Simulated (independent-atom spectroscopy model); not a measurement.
**Ion backscattering of LaMn₃V₄O₁₂**

Material: LaMn₃V₄O₁₂, density 5.268 g/cm³ (from a DFT-relaxed cell). Calculated for a thin film: kinematic factor at the mean atomic weight, Rutherford cross section in the laboratory frame with L'Ecuyer screening, area = atoms × cross section. Energy loss, isotope splitting and nuclear resonances are left out, resolution is ideal, and atoms about as light as the ion give no peak.

Conditions: 3 MeV ⁷Li ions, scattering angle 170°.

```
energy (keV)  assignment  relative intensity  kinematic factor  cross section (b/sr)
         463           O                15.7            0.1544                0.0552
        1730           V                63.5            0.5768                 0.668
        1802          Mn                56.6            0.6006                 0.793
        2455          La               100.0            0.8182                  4.21
```

Q: How do the shares of the listed intensity compare with the atomic fractions?

A: La: 42.4 % of the intensity, 5.0 % of the atoms; V: 26.9 % of the intensity, 20.0 % of the atoms; Mn: 24.0 % of the intensity, 15.0 % of the atoms; O: 6.7 % of the intensity, 60.0 % of the atoms. The Rutherford cross section grows roughly as Z².
